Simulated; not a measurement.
RbAu (CsCl type, Pm-3m) at seven volumes, the unnamed program at the r²SCAN level (PAW), scaled uniformly. One row is withheld.

```json
[
 {"V (Å³/atom)": "31.272", "P (GPa)": "1.90"},
 {"V (Å³/atom)": "32.303", "P (GPa)": "1.15"},
 {"V (Å³/atom)": "33.334", "P (GPa)": "0.52"},
 {"V (Å³/atom)": "34.365", "P (GPa)": "0.00"},
 {"V (Å³/atom)": "35.396", "P (GPa)": "-0.44"},
 {"V (Å³/atom)": "36.427", "P (GPa)": "-0.81"},
 {"V (Å³/atom)": "37.458", "P (GPa)": "?"}
]
```

### Question
Fit the shown pressures and predict the withheld one.

### Answer
P = (3/2)B₀(x^(7/2) − x^(5/2))[1 + (3/4)(B′ − 4)(x − 1)] with x = (V₀/V)^(2/3). Least squares on the six rows gives V₀ = 34.361 Å³/atom, B₀ = 16.0 GPa, B′ = 4.92. At V = 37.458, x = 0.9441 and P = -1.12 GPa. The run itself gave -1.11 GPa.

The first step of the workflow began from a Materials Project structure, measured or hypothetical; the Crystallography Open Database files this formula in space group No. 221, but the cells were not matched. Whether it is the stable phase at ambient conditions was not checked. The cell was relaxed with r²SCAN under the symmetry of its start; its stability against distortions is not shown here. Scalar-relativistic: spin–orbit coupling is off unless named, which matters more the heavier the elements.

Potentials: the later of the program's two PAW sets.
